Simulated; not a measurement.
ScPd₃N:
```xyz
5
Lattice="4.1803 0.0000 0.0000 0.0000 4.1803 0.0000 0.0000 0.0000 4.1803" Properties=species:S:1:pos:R:3 pbc="T T T"
Sc     0.0000     0.0000     0.0000
Pd     0.0000     2.0902     2.0902
Pd     2.0902     0.0000     2.0902
Pd     2.0902     2.0902     0.0000
N      2.0902     2.0902     2.0902
```

Relaxed with r²SCAN. Special points in fractions of this cell's reciprocal vectors: Γ (0.000, 0.000, 0.000); X (0.000, 0.500, 0.000); M (0.500, 0.500, 0.000); R (0.500, 0.500, 0.500).

Problem. List the band energies nearest the Fermi level at these points for the unnamed program at the r²SCAN level (PAW).

Solution. In eV from the Fermi level; about four levels below and three above (degenerate sets whole), none deeper than 8.9 eV; points with the same levels are listed once.

```tsv
k	below	above
Γ	-1.49 -1.38 -1.38 -1.38	1.47 1.47 1.58
X	-2.22 -1.38 -1.07 -1.07	0.80 0.80 1.09
M	-1.56 -0.42 -0.42 -0.26	0.49 1.01 1.01
R	-1.56 -1.56 -1.56 -0.06 -0.06 -0.06	0.18 0.18 0.18
```

Space group Pm-3m (anti-perovskite). The start of the workflow was typed in or built on a structure type; neither database checked (COD, Materials Project) lists it. Its standing as an ambient phase is unchecked. The cell was relaxed with r²SCAN under the symmetry of its start; its stability against distortions is not shown here. No spin polarisation was allowed. Scalar-relativistic: spin–orbit coupling is off unless named, which matters more the heavier the elements.

Potentials: the earlier of the program's two PAW sets. The files were generated under PBE; for other functionals the program regenerates the frozen cores, and for LDA and PBEsol the local potential too.
